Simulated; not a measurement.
**Two-dimensional VGe2N4, first-principles data**

VGe2N4:
```yaml
crystal:
  lattice:
    - [3.00472, 0.00000, 0.00000]
    - [-1.50236, 2.60216, 0.00000]
    - [0.00000, 0.00000, 41.00000]
  atoms:
    - { symbol: N, position: [0.33333, 0.66667, 0.41083] }
    - { symbol: Ge, position: [0.66667, 0.33333, 0.42636] }
    - { symbol: N, position: [0.66667, 0.33333, 0.47226] }
    - { symbol: V, position: [0.00000, 0.00000, 0.50000] }
    - { symbol: N, position: [0.66667, 0.33333, 0.52774] }
    - { symbol: Ge, position: [0.66667, 0.33333, 0.57364] }
    - { symbol: N, position: [0.33333, 0.66667, 0.58917] }
```
The run is spin-polarised; directions of the spins, atom by atom: 0 0 0 ↑ 0 0 0.
Free-standing layer in the xy plane with vacuum along z and no interaction between images.

Method: PBE (plane waves, PAW). Lattice and atoms are relaxed at this level; other levels are named.

**Structure**

| Item | Result |
|---|---|
| In-plane lattice | a = 3.005 Å |
| Distance between the outermost nuclei | 7.31 Å |

**Electronic structure**

| Quantity | Result |
|---|---|
| Band gap | 0.09 eV (indirect) |
| Valence-band maximum | near Γ, on a nearly flat ring around it; highest mesh point at k = (-0.052, 0.010, 0.000), its direction from Γ not resolved |
| Conduction-band minimum | on the K–Γ line, 32 % of the way from K |
| Ionisation potential (Kohn–Sham) | 5.78 eV |
| Electron affinity (Kohn–Sham) | 5.69 eV |
| Electron effective mass, in the valley on the K–Γ line, 32 % of the way from K | 2.9 along x, 1.5 along y (mₑ; Cartesian axes, not the valley's principal axes) |

**Magnetism**

| Item | Result |
|---|---|
| Magnetic order | ferromagnetic |
| Net moment | 0.14 μB per atom |

Space group P-6m2 (MA2Z4 (prismatic core, outer Z over the empty site)-type). The layer was typed in or built on a layer type; whether it exists free-standing was not checked. Symmetry was held in the PBE relaxation; its stability against distortions is not shown here. Magnetic state: ferromagnetic, chosen from 2 collinear starts compared on coarse meshes (ties went to the first, and starts can fall back to one state), not a proven ground state. No Hubbard U is applied. Scalar-relativistic: spin–orbit coupling is off unless named, which matters more the heavier the elements.

Potentials: the later of the program's two PAW sets.
